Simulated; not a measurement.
An input:

Input:
```yaml
crystal:
  lattice:
    - [4.0303375655, 0.0, 0.0]
    - [0.0, 4.0303375655, 0.0]
    - [0.0, 0.0, 4.0303375655]
  atoms:
    - { symbol: Y, position: [0.0, 0.0, 0.0] }
    - { symbol: Ta, position: [0.5, 0.5, 0.5] }
    - { symbol: N, position: [0.5, 0.5, 0.0] }
    - { symbol: N, position: [0.5, 0.0, 0.5] }
    - { symbol: N, position: [0.0, 0.5, 0.5] }
kpoints:
  mp_grid: { grid: [10, 10, 10] }
  band_path:
    path:
      - [[0.0, 0.0, 0.0], [0.0, 0.5, 0.0], [0.5, 0.5, 0.0], [0.0, 0.0, 0.0], [0.5, 0.5, 0.5], [0.0, 0.5, 0.0]]  # Γ-X-M-Γ-R-X
      - [[0.5, 0.5, 0.5], [0.5, 0.5, 0.0]]  # R-M
    npoints: 18
hamiltonian:
  xc: r2scan
  pseudopotentials: { paw: { folder: ./paw }, kind: paw }
scf:
  n_extra_bands: 10
  convergence: { dr2_threshold: 0.0000000001 }
  occupations: { method: gaussian, width: 0.05 }
checkpoint: { write: metal.run }
output:
  forces: true
  stress: true
  eigenvalues: true
  cutoff_correction: 700 eV
  dos:
    e_range: [-15.0, 12.0]
    de: 0.05
    nscf_kmesh: { grid: [15, 15, 15] }
    projected: { site_lists: { cell: [N, Ta, Y] } }
```

How many symmetry operations and irreducible k-points will the run report?

48 operations, 56 of 1000 k-points.

With a cutoff of 500 eV, how many plane waves at Γ?

1647.

It took roughly 80 core-seconds on shared server cores.

Space group Pm-3m (cubic perovskite). The start of the workflow was typed in or built on a structure type; neither database checked (COD, Materials Project) lists it. Whether it is the stable phase at ambient conditions was not checked. Symmetry was held in the r²SCAN relaxation; its stability against distortions is not shown here. The run is not spin-polarised. With an odd number of electrons in the cell and no spin polarisation, the count alone makes it a metal. Scalar-relativistic: spin–orbit coupling is off unless named, which matters more the heavier the elements.

Potentials: the earlier of the program's two PAW sets. The files were generated under PBE; for other functionals the program regenerates the frozen cores, and for LDA and PBEsol the local potential too.

The program is a plane-wave DFT code.
